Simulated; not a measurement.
Here is the system:

ScPd:
```xyz
2
Lattice="3.3158 0.0000 0.0000 0.0000 3.3158 0.0000 0.0000 0.0000 3.3158" Properties=species:S:1:pos:R:3 pbc="T T T"
Pd     0.0000     0.0000     0.0000
Sc     1.6579     1.6579     1.6579
```

This is the PBE-relaxed structure.

**Question.** All from plane-wave PAW PBE, unless another level is named. Give the formation energy from the elements (no fitted shifts).

**Answer.** -893 meV/atom.

**Question.** Predict the density of states at the Fermi level.

**Answer.** 0.69 states/eV per atom (mean over ±0.08 eV).

Space group Pm-3m (CsCl type). The workflow started from an entry of the Crystallography Open Database (COD). Its standing as an ambient phase is unchecked. The cell was relaxed with PBE under the symmetry of its start; its stability against distortions is not shown here. No spin polarisation was allowed. The references are the lowest solids computed at this level, not always the standard phases. Spin–orbit coupling is left out wherever it is not named.

Potentials: the later of the program's two PAW sets.
